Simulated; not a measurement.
Raman lines of transverse zone-centre modes from the unnamed program at the LDA level (PAW):

```csv
ω (cm⁻¹),relative intensity
108,2.4
200,4.2
397,49
408,100
```

**Question.** Pick the material that matches.
A. ZrN, rock salt
B. CdO, rock salt
C. La2O3, La2O3 or Ni2Al3 type
D. TiTe2, CdI2 type

**Answer.** C, La2O3, La2O3 or Ni2Al3 type

Space group P-3m1 (La2O3 or Ni2Al3 type). The LDA relaxation kept the symmetry of its start; phonons on a q-mesh show no instability. Spin–orbit coupling is left out wherever it is not named.

Potentials: the later of the program's two PAW sets.
